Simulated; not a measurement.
Profile along the La–N line in LaN (rock salt)

LaN (rock salt), conventional cell a = b = c = 5.251 Å, α = β = γ = 90.00°. The calculation uses the primitive cell of 2 atoms, to which meshes and values per cell refer.

Fields along a shortest La–N line of a {110} plane (2.63 Å), from La to N, interpolated on the slice's grid (step about 0.26 Å). All values below come from PBEsol (plane waves to 420 eV, PAW, scalar-relativistic). k mesh 15×15×15. These are valence fields of a PAW run, semicore shells included where kept as valence: close to a nucleus they are smooth pseudo fields. At this level the bands of LaN touch or barely overlap. LaN is run without spin polarisation. LaN was relaxed with its symmetry unable to fall. The relaxation of LaN began in P3_121 and ended in this group.

| distance from La (Å) | valence electron density (e/Å³) | electron localisation function |
|---|---|---|
| 0.00 | 1.35 | x |
| 0.26 | 1.43 | x |
| 0.53 | 1.65 | 0.62 |
| 0.79 | 1.37 | 0.82 |
| 1.05 | 0.67 | 0.63 |
| 1.31 | 0.33 | 0.19 |
| 1.58 | 0.37 | 0.40 |
| 1.84 | 0.80 | 0.78 |
| 2.10 | 2.02 | 0.78 |
| 2.37 | 3.43 | x |
| 2.63 | 3.48 | x |

x: too close to a nucleus for the ELF to mean much.

Density on the La–N line (2.63 Å) at its density minimum, 1.4 Å from La: 0.31 e/Å³. ELF at that point: 0.2.
